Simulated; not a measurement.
TePb2S in space group R-3m (No. 166; Te on 3b, Pb on 6c, S on 3a) under volume change, plane-wave PAW PBEsol, shape and atoms relaxed at each volume.

```
V (Å³/atom)  E − E(relaxed) (meV/atom)  P (GPa)  gap on the k-mesh (eV)
-----------  -------------------------  -------  ----------------------
26.674                             [?]      [?]                     [?]
27.554                            19.0     3.66                    0.21
28.433                             4.5     1.68                    0.31
29.312                             0.0     0.00                    0.40
30.192                             [?]      [?]                     [?]
31.071                            15.3    -2.64                    0.56
31.950                            32.7    -3.67                    0.63
```

### Question
Complete the blanks.

### Answer

- 26.674, E − E(relaxed) (meV/atom): 45.3
- 26.674, P (GPa): 5.98
- 26.674, gap on the k-mesh (eV): 0.09
- 30.192, E − E(relaxed) (meV/atom): 4.0
- 30.192, P (GPa): -1.43
- 30.192, gap on the k-mesh (eV): 0.49

### Question
What does a third-order Birch–Murnaghan fit give for V₀, B₀ and B′?

### Answer
V₀ = 29.31 Å³/atom, B₀ = 51.5 GPa, B′ = 4.4.

The workflow started from a Materials Project entry (that database holds measured and hypothetical structures alike); the Crystallography Open Database copy checked does not list it. Whether it is the stable phase at ambient conditions was not checked. The PBEsol relaxation kept the symmetry of its start; of distortions, only those at the zone centre were tested. Spin–orbit coupling is left out wherever it is not named.

Potentials: the later of the program's two PAW sets.
